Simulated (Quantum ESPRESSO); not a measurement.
```
CELL_PARAMETERS angstrom
      0.00000     4.52231     4.52231
      4.52231     0.00000     4.52231
      4.52231     4.52231     0.00000
ATOMIC_POSITIONS crystal
  Li 0.71245 0.71245 0.28755
  Li 0.28755 0.28755 0.71245
  Li 0.28755 0.71245 0.71245
  Li 0.71245 0.28755 0.28755
  Li 0.71245 0.28755 0.71245
  Li 0.28755 0.71245 0.28755
  Br 0.25000 0.25000 0.25000
  Br 0.75000 0.75000 0.75000
  Br 0.00000 0.00000 0.00000
  N  0.50000 0.50000 0.50000
```
Geometry: a computed entry of the Materials Project; it was not checked against measured cells. It is Li6Br3N in Fm-3m; whether this form has been observed was not checked. Stability against distortions was not tested. Forces on the atoms reach 0.11 eV/Å at this level.

A lattice sum over point charges, one formal value an element (Li +1, Br -1, N -3), with no Sternheimer factor, costs far less than a self-consistent run. Taken along the main axis of each site's self-consistent tensor, it gives:

```tsv
site	V along that axis, point charges (a.u.)
Li (atoms 1, 2, 3, 4, 5, 6)	-0.106
```

Question: How do the values of the PAW reconstruction of the field gradient on a scalar-relativistic PBE ground state (a modified build of Quantum ESPRESSO, JTH datasets) compare?

Answer: 
| site | Vzz, PAW (a.u.) | PAW over point charges |
|---|---|---|
| Li | -0.049 | 0.5 |
  Cores are frozen. Against all-electron runs on small test molecules, this scheme's |Vzz| missed by +6 % on Li.
